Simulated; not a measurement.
CeGe$_{2}$Rh$_{2}$ in space group I4/mmm (No. 139; Ce on 2a, Ge on 4e, Rh on 4d), DFT-PBE with PAW potentials, all energies at zero smearing, with the estimated change up to a 700 eV cutoff added, with one set of potentials and settings (totals compare only within such a set). Cell of 5 atoms (1 Ce, 2 Ge, 2 Rh): -27975.594 eV.

| element | reference phase | E (eV/atom) |
|---|---|---|
| Ce | Fm-3m, 1 atoms in the cell | -6575.5970 |
| Ge | Fd-3m, 2 atoms in the cell | -4294.9847 |
| Rh | Fm-3m, 1 atoms in the cell | -6402.8911 |

Formation energy per atom, worked out: (-27975.594 − 1×(-6575.5970) − 2×(-4294.9847) − 2×(-6402.8911))/5 = -0.849 eV/atom (-82 kJ per mol of atoms), at 0 K, without zero-point energy or fitted corrections.

The workflow started from a Materials Project entry (that database holds measured and hypothetical structures alike); the Crystallography Open Database copy checked does not list it. Its standing as an ambient phase is unchecked. The PBE relaxation kept the symmetry of its start; whether a distortion lowers the energy is not shown. Magnetic state: ferromagnetic, the only order run, not a proven ground state. The 4f shell is in the valence, and the state reached may lie above the lowest one. No Hubbard U is applied. The references are the lowest solids computed at this level, not always the standard phases. Spin–orbit coupling is left out wherever it is not named.

Potentials: the later of the program's two PAW sets.
